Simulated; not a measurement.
A run. Input:

Input:
```yaml
crystal:
  lattice:
    - [0.0, 2.3403921985, 2.3403921985]
    - [2.3403921985, 0.0, 2.3403921985]
    - [2.3403921985, 2.3403921985, 0.0]
  atoms:
    - { symbol: Sc, position: [0.0, 0.0, 0.0] }
    - { symbol: C, position: [0.5, 0.5, 0.5] }
kpoints:
  mp_grid: { grid: [15, 15, 15] }
basis: { xc_grid: 2 }
hamiltonian:
  xc: pbe
  pseudopotentials: { kind: paw }
scf:
  occupations: { method: gaussian, width: 0.05 }
relax:
  f_tol: 0.01
  max_steps: 60
  cell: { stress_tol: 0.015 }
output: { eigenvalues: true }
```

Output (shortened):

```
Pseudopotential: Sc, paw, valence charge 11
Pseudopotential: C, paw, valence charge 4
Functional definition: PBE
Crystal: 2 atoms, lattice volume = 25.639 Å³
Basis set: ecut = 420 eV, 531 PW (Γ), exchange–correlation on 48×48×48 points (8 copies of the dense FFT grid, shifted against one another)
Bands: 12, of which v1, the nominal top of the filled ones, is band 8 counted from 1 (7 counted from 0)
Symmetry: 48 space group operations
Space group: Fm-3m (ITA 225), of the structure as read, at distance tolerance 2.9e-5 Å
k-points: 120 of 3375
SCF iter   1: F=—  HF=-2387.049274 eV  |F-HF|=—  |Δ(HF+E_count)|=         —  Δρ=3.05e-3  dr2=3.16e-3  ethr=1.77e-3  ⟨swp⟩=4.1  Hψ=6857  notcnv=0
preconditioner: auto → none
SCF iter   2: F=—  HF=-2387.048047 eV  |F-HF|=—  |Δ(HF+E_count)|=   1.23e-3  Δρ=1.86e-3  dr2=1.24e-3  ethr=2.11e-5  ⟨swp⟩=1.0  Hψ=2400  notcnv=0
SCF iter   3: F=—  HF=-2387.047824 eV  |F-HF|=—  |Δ(HF+E_count)|=   2.23e-4  Δρ=2.34e-4  dr2=1.65e-5  ethr=8.29e-6  ⟨swp⟩=2.3  Hψ=1721  notcnv=0
SCF iter   4: F=—  HF=-2387.047820 eV  |F-HF|=—  |Δ(HF+E_count)|=   3.51e-6  Δρ=3.65e-5  dr2=2.21e-7  ethr=1.10e-7  ⟨swp⟩=2.1  Hψ=1842  notcnv=0
iter 5 did not close the SCF: its close was put off for the readings that it lacked (scf_convergence_deferred on its scf_iter line)
SCF iter   5: F=-2387.047821 eV  HF=-2387.047821 eV  |F-HF|=5.01e-9  |Δ(HF+E_count)|=   1.61e-7  Δρ=8.18e-6  dr2=9.91e-9  ethr=1.47e-9  ⟨swp⟩=2.0  Hψ=1771  notcnv=0
SCF iter   6: F=-2387.047821 eV  HF=-2387.047821 eV  |F-HF|=5.82e-11  |Δ(HF+E_count)|=   9.58e-9  Δρ=1.37e-6  dr2=3.66e-10  ethr=6.61e-11  ⟨swp⟩=2.6  Hψ=4602  notcnv=0
SCF 1 converged in 6 iterations: F = -2387.047821 eV  dr2 = 3.66e-10
relax step   1: F+E_penalty+E_count = -2387.04782052 eV  Δ(F+E_penalty+E_count) = +0.000e0 eV  max|allowed force component| = 0.0 eV/Å  Δτ_max = 0.0000 Å  P = -0.026 GPa  Ω = 25.639 Å³  (6 SCF iters, dr2 threshold 1.00e-7 eV, accepted)
Crystal: 2 atoms, lattice volume = 25.633 Å³
iter 1 solved again at ethr=9.83e-10 eV; its pass at ethr=3.10e-3 eV (dr2=1.47e-7 eV) is discarded
SCF iter   1: F=—  HF=-2387.047826 eV  |F-HF|=—  |Δ(HF+E_count)|=         —  Δρ=2.01e-5  dr2=1.36e-7  ethr=9.83e-10  ⟨swp⟩=2.0  Hψ=9427  notcnv=0
preconditioner: auto → none
SCF iter   2: F=—  HF=-2387.047827 eV  |F-HF|=—  |Δ(HF+E_count)|=   9.12e-7  Δρ=4.63e-6  dr2=7.49e-9  ethr=9.08e-10  ⟨swp⟩=2.0  Hψ=1776  notcnv=0
iter 3 did not close the SCF: its close was put off for the readings that it lacked (scf_convergence_deferred on its scf_iter line)
SCF iter   3: F=-2387.047827 eV  HF=-2387.047827 eV  |F-HF|=5.59e-11  |Δ(HF+E_count)|=   1.04e-9  Δρ=8.12e-7  dr2=8.56e-11  ethr=4.99e-11  ⟨swp⟩=2.0  Hψ=1795  notcnv=0
iter 4 did not close the SCF: its close was put off for the readings that it lacked (scf_convergence_deferred on its scf_iter line)
SCF iter   4: F=-2387.047827 eV  HF=-2387.047827 eV  |F-HF|=3.64e-12  |Δ(HF+E_count)|=  7.14e-11  Δρ=1.68e-7  dr2=2.53e-12  ethr=1.00e-12  ⟨swp⟩=2.0  Hψ=1727  notcnv=0
iter 5 did not close the SCF: its close was put off for the readings that it lacked (scf_convergence_deferred on its scf_iter line)
SCF iter   5: F=-2387.047827 eV  HF=-2387.047827 eV  |F-HF|=0.00e0  |Δ(HF+E_count)|=  3.64e-12  Δρ=9.82e-9  dr2=7.99e-15  ethr=1.00e-12  ⟨swp⟩=1.0  Hψ=1440  notcnv=0
iter 6 did not close the SCF: its close was put off for the readings that it lacked (scf_convergence_deferred on its scf_iter line)
SCF iter   6: F=-2387.047827 eV  HF=-2387.047827 eV  |F-HF|=4.55e-13  |Δ(HF+E_count)|=    0.00e0  Δρ=1.28e-9  dr2=4.32e-16  ethr=1.00e-12  ⟨swp⟩=1.0  Hψ=1440  notcnv=0
SCF iter   7: F=-2387.047827 eV  HF=-2387.047827 eV  |F-HF|=4.55e-13  |Δ(HF+E_count)|=    0.00e0  Δρ=3.28e-10  dr2=3.14e-17  ethr=1.00e-12  ⟨swp⟩=1.0  Hψ=3360  notcnv=0
SCF 2 converged in 7 iterations: F = -2387.047827 eV  dr2 = 3.14e-17
relax step   2: F+E_penalty+E_count = -2387.04782733 eV  Δ(F+E_penalty+E_count) = -6.811e-6 eV  max|allowed force component| = 0.0 eV/Å  Δτ_max = 0.0000 Å  P = +0.006 GPa  Ω = 25.633 Å³  energy of the carried Pulay correction = +6.485e-6 eV  (7 SCF iters, dr2 …
Crystal: 2 atoms, lattice volume = 25.633 Å³
iter 1 solved again at ethr=2.74e-8 eV; its pass at ethr=3.10e-3 eV (dr2=4.11e-6 eV) is discarded
SCF iter   1: F=—  HF=-2387.047818 eV  |F-HF|=—  |Δ(HF+E_count)|=         —  Δρ=1.21e-6  dr2=7.25e-11  ethr=2.74e-8  ⟨swp⟩=3.0  Hψ=10344  notcnv=0
preconditioner: auto → none
SCF iter   2: F=—  HF=-2387.047818 eV  |F-HF|=—  |Δ(HF+E_count)|=   3.92e-7  Δρ=5.77e-7  dr2=1.35e-11  ethr=1.00e-12  ⟨swp⟩=2.5  Hψ=2448  notcnv=0
SCF iter   3: F=—  HF=-2387.047818 eV  |F-HF|=—  |Δ(HF+E_count)|=  2.77e-11  Δρ=2.80e-7  dr2=2.83e-12  ethr=1.00e-12  ⟨swp⟩=1.0  Hψ=1440  notcnv=0
iter 4 did not close the SCF: its close was put off for the readings that it lacked (scf_convergence_deferred on its scf_iter line)
SCF iter   4: F=-2387.047818 eV  HF=-2387.047818 eV  |F-HF|=4.55e-13  |Δ(HF+E_count)|=  1.00e-11  Δρ=3.39e-8  dr2=5.08e-14  ethr=1.00e-12  ⟨swp⟩=1.0  Hψ=1440  notcnv=0
iter 5 did not close the SCF: its close was put off for the readings that it lacked (scf_convergence_deferred on its scf_iter line)
SCF iter   5: F=-2387.047818 eV  HF=-2387.047818 eV  |F-HF|=0.00e0  |Δ(HF+E_count)|=  4.55e-13  Δρ=2.68e-9  dr2=5.07e-16  ethr=1.00e-12  ⟨swp⟩=1.0  Hψ=1440  notcnv=0
iter 6 did not close the SCF: its close was put off for the readings that it lacked (scf_convergence_deferred on its scf_iter line)
SCF iter   6: F=-2387.047818 eV  HF=-2387.047818 eV  |F-HF|=4.55e-13  |Δ(HF+E_count)|=    0.00e0  Δρ=3.54e-10  dr2=1.43e-17  ethr=1.00e-12  ⟨swp⟩=1.0  Hψ=1440  notcnv=0
iter 7 did not close the SCF: its close was put off for the readings that it lacked (scf_convergence_deferred on its scf_iter line)
SCF iter   7: F=-2387.047818 eV  HF=-2387.047818 eV  |F-HF|=9.09e-13  |Δ(HF+E_count)|=  9.09e-13  Δρ=1.46e-10  dr2=2.16e-18  ethr=1.00e-12  ⟨swp⟩=1.0  Hψ=1440  notcnv=0
SCF iter   8: F=-2387.047818 eV  HF=-2387.047818 eV  |F-HF|=4.55e-13  |Δ(HF+E_count)|=    0.00e0  Δρ=8.71e-11  dr2=6.08e-19  ethr=1.00e-12  ⟨swp⟩=1.0  Hψ=3363  notcnv=0
SCF 3 converged in 8 iterations: F = -2387.047818 eV  dr2 = 6.08e-19
relax step   3: F+E_penalty+E_count = -2387.04781791 eV  Δ(F+E_penalty+E_count) = +9.420e-6 eV  max|allowed force component| = 0.0 eV/Å  Δτ_max = 0.0000 Å  P = +0.006 GPa  Ω = 25.633 Å³  stress off target by 5.60e-3 GPa  SCF on the basis re-selected at this …
basis re-selected at this cell: Δ(F+E_penalty+E_count) = +9.420e-6 eV, ΔP =  0.000 GPa vs the last step
the relaxation is at rest under the 48 symmetry operations that the run kept from its start: a minimum is not shown …
SCF converged after 8 iterations
Stability not checked: this state was not tested for a lower state beside it, because too few of the mixer's solves of this state at the end of the SCF gave a …
Free energy (F): -2387.047818 eV
Harris-Foulkes:  -2387.047818 eV  (|F-HF|=4.55e-13)
Internal energy: -2387.046121 eV  (E = F + TS)
E sigma→0 (E₀):  -2387.046969 eV
Entropy (-TS):   -0.001697 eV (-0.848 meV/atom)
Fermi energy:    10.427963 eV
--- Per-component energies (eV) ---
  E_band       = -118.586450
  E_kinetic    = 348.657532
  E_local      = -782.138056  (includes V_loc(G=0)·N_el)
  E_nonlocal   = 107.916027
  E_hartree    = 258.771453
  E_xc         = -153.149599
  E_vxc        = -189.749949  (∫ρ·V_xc dr)
  E_paw        = -1053.360473  (= ΣΔE_a)
  E_vpaw       = -120.814927  (= ΣTr[D̂ρ^β])
  E_aug_tail   = 0.000016  (compensation charges beyond the density's cutoff)
  E_ewald      = -1113.743021
  E_smearing   = -0.001697  (= −TS)
  E_closure    = 0.000000  (closes the sum)
  Σ components = -2387.047818   (vs F -2387.047818, Δ=0.00e0)
  [band-id]    e_kinetic+e_local+e_nonlocal+2·e_hartree+e_vxc+e_vpaw+e_augmentation_tail = -118.586450   (vs E_band -118.586450, Δ=5.72e-9)
--- Forces (eV/Å), atoms counted from 1 ---
  atom   1  Sc     0.00000000     0.00000000     0.00000000
  atom   2  C      0.00000000     0.00000000     0.00000000
  max |Σ_I F_I| component: 0.0 eV/Å
--- Stress (GPa, compression-positive) ---
        0.005605       0.000000       0.000000
        0.000000       0.005605       0.000000
        0.000000       0.000000       0.005605
  P = ⅓ Tr σ = 0.0056 GPa (0.056 kbar)
--- Band table (eV; the first three rows and the last of 120) ---
  k-point 0: bands = ["-37.0656", "-15.5333", "-15.5333", "-15.5333", "0.1327", "12.5451", "12.5451", "12.5451", "13.4947", "13.4947", "13.4947", "14.5527"]
  k-point 1: bands = ["-37.0631", "-15.5535", "-15.5351", "-15.5351", "0.2138", "12.0342", "12.1746", "12.1746", "13.6253", "13.6253", "13.7815", "14.9296"]
  k-point 2: bands = ["-37.0561", "-15.6102", "-15.5401", "-15.5401", "0.4504", "11.0939", "11.5191", "11.5191", "13.8701", "13.8701", "14.1454", "15.7388"]
  k-point 119: bands = ["-36.9887", "-15.8091", "-15.7930", "-15.6835", "2.2919", "8.9694", "9.0043", "9.5485", "14.7460", "15.1711", "16.3116", "17.2112"]
--- Relaxed structure (2 steps of the walk, 2 accepted, 1 SCFs on fresh bases) ---
  F+E_penalty+E_count = -2387.04781791 eV   max|allowed force component| = 0.0 eV/Å   (the final SCF, on the basis selected at the relaxed cell)
  cell:  # Å, volume = 25.6334 Å³
    - [0.0, 2.340232111171633, 2.340232111171633]
    - [2.340232111171633, 0.0, 2.340232111171633]
    - [2.340232111171633, 2.340232111171633, 0.0]
  atoms:
    - { symbol: Sc, position: [0.0, 0.0, 0.0] }
    - { symbol: C, position: [0.5, 0.5, 0.5] }
```

Cost: about 8 core-seconds (a rough figure) on shared cores.

The workflow started from a Materials Project entry (that database holds measured and hypothetical structures alike); the Crystallography Open Database copy checked does not list it. Its standing as an ambient phase is unchecked. The PBE relaxation kept the symmetry of its start; whether a distortion lowers the energy is not shown. No spin polarisation was allowed.

Potentials: the later of the program's two PAW sets.

The program is a plane-wave DFT code.
